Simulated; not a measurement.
VO2 (rutile), relaxed with PBE (plane waves, PAW): a = 4.584 Å, b = 4.584 Å, c = 2.839 Å, α = 90.00°, β = 90.00°, γ = 90.00°.

```
Item                                                                            Value
---------------------------  --------------------------------------------------------
ΔH_f (eV/atom)                                                                  -2.33
B₀ by P(V) fit (GPa)                                                              221
spin order and moments (μB)  ferromagnetic; net 0.33 per atom; largest site about 1.1
```

The same phase is relaxed and computed with PBEsol in the same code. What are the cell and these values now?

a = 4.5365 Å, b = 4.5365 Å, c = 2.8040 Å, α = 90.00°, β = 90.00°, γ = 90.00°.

ΔH_f (eV/atom): -2.39
B₀ by P(V) fit (GPa): 244
spin order and moments (μB): ferromagnetic; net 0.33 per atom; largest site about 1.1

Spin orders computed, not proven ground states: VO2, rutile with PBE ferromagnetic; VO2, rutile with PBEsol ferromagnetic. Not the usual ambient phase: VO2, rutile. All cells were relaxed under the symmetry of their starts (and spin orders); stability against distortions was not tested throughout. No Hubbard U is applied.

Potentials: the earlier of the program's two PAW sets. The files were generated under PBE; for other functionals the program regenerates the frozen cores, and for LDA and PBEsol the local potential too.

The program is a plane-wave DFT code.

Formation energies count from the lowest solids of the elements computed at the same level, not from gases.
